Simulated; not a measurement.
Here is the system:

CeSb:
```cif
data_CeSb
_chemical_formula_sum 'Ce1 Sb1'
_space_group_name_H-M_alt 'P 1'
_space_group_IT_number 1
_cell_length_a 4.58893
_cell_length_b 4.58893
_cell_length_c 4.58893
_cell_angle_alpha 60.000
_cell_angle_beta 60.000
_cell_angle_gamma 60.000
loop_
_space_group_symop_operation_xyz
  'x, y, z'
loop_
_atom_site_label
_atom_site_type_symbol
_atom_site_fract_x
_atom_site_fract_y
_atom_site_fract_z
_atom_site_occupancy
Ce1 Ce 0.00000 0.00000 0.00000 1
Sb1 Sb 0.50000 0.50000 0.50000 1
```
Starting moments (μB, in the order of the atoms Ce Sb): 1.0 -0.1.

This is the r²SCAN-relaxed structure.

Question: All from DFT-r²SCAN with PAW potentials, unless another level is named. Estimate the electronic character.

Answer: metallic (no gap).

Question: Give the density of states at the Fermi level.

Answer: 0.64 states/eV per atom (mean over ±0.08 eV).

Question: Predict the formation energy from the elements (no fitted shifts).

Answer: -1.41 eV/atom.

Space group Fm-3m (rock salt). The workflow started from an entry of the Crystallography Open Database (COD). Whether it is the stable phase at ambient conditions was not checked. The cell was relaxed with r²SCAN under the symmetry of its start; its stability against distortions is not shown here. Magnetic state: ferromagnetic, the only order run, not a proven ground state. The cell computed holds one magnetic atom, so no antiferromagnetic order was within reach. The 4f shell is in the valence, and the state reached may lie above the lowest one. Other orbital occupations within this spin state were not tried. No Hubbard U is applied. The references are the lowest solids computed at this level, not always the standard phases: fcc Ce, run without spin polarisation, and rhombohedral (A7) Sb. A magnetic state of Ce may lie lower, which would make the formation energy less negative. Scalar-relativistic: spin–orbit coupling is off unless named, which matters more the heavier the elements.

Potentials: the later of the program's two PAW sets.
